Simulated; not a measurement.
Ta2O5 in space group Cmmm (No. 65; Ta on 4i, O on 4j, O on 4i, O on 2a), plane-wave PAW PBEsol, all energies at zero smearing, with the estimated change up to a 700 eV cutoff added, with one set of potentials and settings (totals compare only within such a set). Cell of 7 atoms (2 Ta, 5 O): -22426.494 eV.

```json
[
 {"element": "Ta", "reference phase": "Im-3m, 1 atoms in the cell", "E (eV/atom)": "-9807.4091"},
 {"element": "O", "reference phase": "C2/m, 4 atoms in the cell, spin-polarised", "E (eV/atom)": "-558.3609"}
]
```

Formation energy per atom, worked out: (-22426.494 − 2×(-9807.4091) − 5×(-558.3609))/7 = -2.839 eV/atom (-274 kJ per mol of atoms), at 0 K, without zero-point energy or fitted corrections.

The first step of the workflow began from a Materials Project structure, measured or hypothetical; the Crystallography Open Database copy checked does not list it. COD files the formula under space group No. 49, so this cell is another polymorph or a model. Whether it is the stable phase at ambient conditions was not checked. Symmetry was held in the PBEsol relaxation; phonons on a q-mesh show weakly imaginary modes. No spin polarisation was allowed. The references are the lowest solids computed at this level, not always the standard phases (solids in place of the gases). Spin–orbit coupling is left out wherever it is not named.

Potentials: the earlier of the program's two PAW sets. The files were generated under PBE; for other functionals the program regenerates the frozen cores, and for LDA and PBEsol the local potential too.
